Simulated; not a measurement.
C4H:
```
CELL_PARAMETERS angstrom
      2.50463     0.00000     0.00000
     -1.25231     2.16907     0.00000
      0.00000     0.00000    44.00000
ATOMIC_POSITIONS crystal
  C  0.00000 0.00000 0.42359
  C  0.33333 0.66667 0.43476
  C  0.33333 0.66667 0.47043
  C  0.00000 0.00000 0.48227
  C  0.00000 0.00000 0.51773
  C  0.33333 0.66667 0.52957
  C  0.33333 0.66667 0.56524
  C  0.00000 0.00000 0.57641
  H  0.00000 0.00000 0.39857
  H  0.00000 0.00000 0.60143
```
Free-standing layer in the xy plane with vacuum along z and no interaction between images.

Relaxed with r²SCAN+D4. The unnamed program at the r²SCAN+D4 level (PAW) gives a gap of 2.88 eV.

Problem. What gap does HSE06 give on the same cell (PAW)?

Solution. 3.19 eV, 0.31 eV more. The hybrid was solved on a coarser mesh and at special points; its gap is the smallest among all of these.

```tsv
k	v1 r²SCAN+D4	c1 r²SCAN+D4	v1 HSE06	c1 HSE06
Γ	0.00	2.88	0.00	3.19
M	-3.35	5.43	(withheld)	(withheld)
K	-4.48	4.93	(withheld)	(withheld)
```

Problem. Top valence (v1) and lowest conduction level (c1) in eV from each method's valence maximum (which need not be a listed point): supply the withheld HSE06 values.

Solution. 
- M, v1 HSE06: -3.46
- M, c1 HSE06: 6.37
- K, v1 HSE06: -4.61
- K, c1 HSE06: 5.74

Cost on shared cores: the r²SCAN+D4 run (SCF on a 18×18×1 mesh, then bands and DOS) about 4 core-minutes (a rough figure), the HSE06 run (SCF on 9×9×1, then a few points) about 5 core-minutes (a rough figure); the tasks are unlike.

Space group P-6m2 (lonsdaleite (0001) sheet of 4 bilayers). The layer was typed in or built on a layer type; whether it exists free-standing was not checked. Symmetry was held in the r²SCAN+D4 relaxation; whether a distortion lowers the energy is not shown.

Potentials: the later of the program's two PAW sets.
